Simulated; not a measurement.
## Ra3Pd (antiAuCu3 structure)

The computed numbers are results of PBEsol, scalar-relativistic (no spin polarisation) in a plane-wave PAW code at 600 eV, 6×6×6 k-mesh, Gaussian smearing of 0.05 eV. The datasets are the program's generated set soft_2.

```
Ra Pd
1.0
     5.53084    0.00000    0.00000
     0.00000    5.53084    0.00000
     0.00000    0.00000    5.53084
Ra Pd
3 1
Direct
  0.00000 0.50000 0.50000
  0.50000 0.50000 0.00000
  0.50000 0.00000 0.50000
  0.00000 0.00000 0.00000
```

The cell came from substitution into a structure type; no database entry of this phase was matched, which doesn't show that none exists.

The cell is relaxed to zero pressure at this level.

The cell has space group Pm-3m (read at 0.01 Å). In it the stress is 0.00, 0.00, 0.00, 0.00, 0.00, 0.00 GPa and the largest force component 0.000 eV/Å. Each change below starts from this cell, without further relaxation. Stress is in GPa, positive in compression, in the order xx, yy, zz, yz, xz, xy; energies are counted from the cell above and are free energies with the smearing's entropy, which match forces and stress in a metal.

Task: What happens when atom 3 (Ra) is moved by 0.05 Å along x?

Result: The energy changes by 1.0 meV per cell, and the force on it along the shift is -0.0419 eV/Å (−F/u = 0.84 eV/Å²). Stress: 0.00, 0.00, 0.00, 0.00, 0.00, 0.00.
```tsv
atom	Fx (eV/Å)	Fy	Fz
Ra1	0.085	0.000	0.000
Ra2	-0.022	0.000	0.000
Ra3	-0.042	0.000	0.000
Pd4	-0.021	0.000	0.000
```
In a harmonic crystal the energy would rise by −½F·u = ½ × 0.84 × 0.05² eV = 1.0 meV, which matches.

 Scalar-relativistic only: spin–orbit splittings of the heavy atoms' levels are missing.

Timing: of two timed runs behind this (PBEsol single point; inputs of 4 atoms), the shorter needed 43 s of wall time and the longer 46 s, on 4 threads (processor not recorded). The program was a development build.
